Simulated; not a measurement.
YNi2P2:
Space group I4/mmm (No. 139); a = b = 3.879 Å, c = 9.413 Å, α = β = γ = 90.00°

```tsv
atom	site	symmetry	x	y	z
Y	2a	4/mmm	0.0000	0.0000	0.0000
Ni	4d	-4m2	0.0000	0.5000	0.2500
P	4e	4mm	0.0000	0.0000	0.3764
```
(The calculation used a cell of 5 atoms; values per cell refer to that cell.)

Relaxed at zero pressure with PBE in a plane-wave PAW code.

The volume is lowered by 9 % and shape and atoms relax at that volume. What pressure results, and how do the axes share the change?

17.1 GPa; a -3.3 %, b -3.3 %, c -2.7 %; the energy rises by 62 meV/atom.

Give the new structure.


Space group I4/mmm (No. 139); a = b = 3.7515 Å, c = 9.1573 Å, α = β = γ = 90.00°

| atom | site | symmetry | x | y | z |
|---|---|---|---|---|---|
| Y | 2a | 4/mmm | 0.0000 | 0.0000 | 0.0000 |
| Ni | 4d | -4m2 | 0.0000 | 0.5000 | 0.2500 |
| P | 4e | 4mm | 0.0000 | 0.0000 | 0.3789 |

The phase is kept; no other phase was compared at this pressure.

The first step of the workflow began from a Materials Project structure, measured or hypothetical; the Crystallography Open Database files this formula in space group No. 139, but the cells were not matched. Whether it is the stable phase at ambient conditions was not checked. The cell was relaxed with PBE under the symmetry of its start; of distortions, only those at the zone centre were tested. The run is not spin-polarised.

Potentials: the later of the program's two PAW sets.
